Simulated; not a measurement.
Crystals of one space group, with the same sites and like axis ratios (P6_3/mmc), relaxed and computed with PBE in a plane-wave PAW code.

```json
[
 {"crystal": "SiMo2C", "a (Å)": "3.103", "V (Å³/atom)": "12.92", "B₀ by P(V) fit (GPa)": "222", "spin order, net moment (μB/atom)": "not spin-polarised", "ΔH_f (eV/atom)": "-0.13"},
 {"crystal": "GeMo2C", "a (Å)": "___", "V (Å³/atom)": "___", "B₀ by P(V) fit (GPa)": "___", "spin order, net moment (μB/atom)": "not spin-polarised", "ΔH_f (eV/atom)": "___"},
 {"crystal": "GeMo2N", "a (Å)": "3.212", "V (Å³/atom)": "13.53", "B₀ by P(V) fit (GPa)": "197", "spin order, net moment (μB/atom)": "moments vanished", "ΔH_f (eV/atom)": "-0.08"},
 {"crystal": "SnMo2C", "a (Å)": "3.192", "V (Å³/atom)": "14.90", "B₀ by P(V) fit (GPa)": "182", "spin order, net moment (μB/atom)": "not spin-polarised", "ΔH_f (eV/atom)": "0.01"}
]
```

Question: What belongs in the gaps?

Answer: 
- GeMo2C, a (Å): 3.133
- GeMo2C, V (Å³/atom): 13.43
- GeMo2C, B₀ by P(V) fit (GPa): 208
- GeMo2C, ΔH_f (eV/atom): -0.09

Typed or built starts, not in the databases checked: SiMo2C, P6_3/mmc (Si on 2d, Mo on 4f, C on 2a); GeMo2C, P6_3/mmc (Ge on 2d, Mo on 4f, C on 2a); GeMo2N, P6_3/mmc (Ge on 2d, Mo on 4f, N on 2a); SnMo2C, P6_3/mmc (Sn on 2d, Mo on 4f, C on 2a). Began spin-polarised and lost the moments: GeMo2N, P6_3/mmc (Ge on 2d, Mo on 4f, N on 2a). All cells were relaxed under the symmetry of their starts (and spin orders); stability against distortions was not tested throughout. Named crystals with no word on spin ran without spin polarisation. Spin–orbit coupling is left out wherever it is not named.

Potentials: the earlier of the program's two PAW sets.

Formation energies count from the lowest solids of the elements computed at the same level, not from gases.
